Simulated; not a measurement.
Here is the system:

CaTiO₃:
```xyz
5
Lattice="3.8037 0.0000 0.0000 0.0000 3.8037 0.0000 0.0000 0.0000 3.8037" Properties=species:S:1:pos:R:3 pbc="T T T"
Ca     1.9019     1.9019     1.9019
Ti     0.0000     0.0000     0.0000
O      0.0000     1.9019     0.0000
O      1.9019     0.0000     0.0000
O      0.0000     0.0000     1.9019
```

This is the LDA-relaxed structure.

Question: All from DFT-LDA with PAW potentials, unless another level is named. Give the electronic dielectric constant ε∞ (DFPT).

Answer: 6.28.

Question: Next, the Born charges (a third of the trace)?

Answer: Ca +2.58, Ti +7.28, O -3.29 e.

Space group Pm-3m (cubic perovskite). The first step of the workflow began from a Materials Project structure, measured or hypothetical; the Crystallography Open Database files this formula in space group No. 221, but the cells were not matched. Its standing as an ambient phase is unchecked. The LDA relaxation kept the symmetry of its start. At this level the phase is dynamically unstable (imaginary phonons). No spin polarisation was allowed.

Potentials: the later of the program's two PAW sets.
